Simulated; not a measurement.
# Profile along the Y–N line in YN (rock salt)

YN (rock salt)

```yaml
crystal:
  lattice:
    - [0.00000, 2.45292, 2.45292]
    - [2.45292, 0.00000, 2.45292]
    - [2.45292, 2.45292, 0.00000]
  atoms:
    - { symbol: Y, position: [0.50000, 0.50000, 0.50000] }
    - { symbol: N, position: [0.00000, 0.00000, 0.00000] }
```

Fields along a shortest Y–N line of a {110} plane (2.45 Å), from Y to N, interpolated on the slice's grid (step about 0.2 Å). Method: PBE (plane waves to 420 eV, PAW, scalar-relativistic). k mesh 12×12×12. These are valence fields of a PAW run, semicore shells included where kept as valence: close to a nucleus they are smooth pseudo fields. The relaxation of YN began in Pnma and ended in this group. YN is run without spin polarisation. YN was relaxed with its symmetry unable to fall.

```csv
distance from Y (Å),valence electron density (e/Å³),electron localisation function
0.00,3.09,x
0.12,3.28,x
0.25,3.61,x
0.37,3.70,x
0.49,3.34,x
0.61,2.61,0.85
0.74,1.77,0.84
0.86,1.07,0.66
0.98,0.64,0.43
1.10,0.42,0.22
1.23,0.34,0.15
1.35,0.35,0.30
1.47,0.46,0.53
1.59,0.65,0.71
1.72,0.99,0.81
1.84,1.54,0.81
1.96,2.29,x
2.08,3.03,x
2.21,3.50,x
2.33,3.50,x
2.45,3.49,x
```

x: too close to a nucleus for the ELF to mean much.

Density on the Y–N line (2.45 Å) at its density minimum, 1.3 Å from Y: 0.33 e/Å³. ELF at that point: 0.2.
